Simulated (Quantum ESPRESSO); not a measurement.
**CaC2 (Immm) under strain**

```
CaC2
1.0
   -1.89487     2.44326     2.68013
    1.89487    -2.44326     2.68013
    1.89487     2.44326    -2.68013
Ca C
1 2
Direct
  0.00000   0.00000   0.00000
  0.37126   0.50000   0.87126
  0.62874   0.50000   0.12874
```
The cell was made here from a computed Materials Project entry: atoms relaxed in the unchanged cell (PBE without dispersion, pw.x of a modified build of Quantum ESPRESSO, symmetry kept). The parent is CaC2 in Immm; whether this form has been observed was not checked. Stability against distortions was not tested.

The last row's change in full: strained by +2 % along the third axis of the standard frame and by -1 % across it, atoms relaxed (PBE, pw.x of Quantum ESPRESSO); the other rows go along the same path.

Method: field gradients by PBE PAW (JTH datasets; density from pw.x of Quantum ESPRESSO, gradients reconstructed from it by a script), 20 Ha, k-mesh 7×7×7 through Γ. Values are those of the named site's first atom. Cores are frozen. Against all-electron runs on small test molecules, this scheme's |Vzz| missed by +9 % on C. Ca had no test against all-electron runs. The structure is static (0 K, no zero-point motion).

Unchanged cell: Vzz C (a.u.) = -0.740.

Problem. How do these values move along the path (axial strain (%): -2, +2)?

Solution. 
```json
[
 {"axial strain (%)": "-2", "Vzz C (a.u.)": "-0.734"},
 {"axial strain (%)": "0", "Vzz C (a.u.)": "-0.740"},
 {"axial strain (%)": "+2", "Vzz C (a.u.)": "-0.746"}
]
```
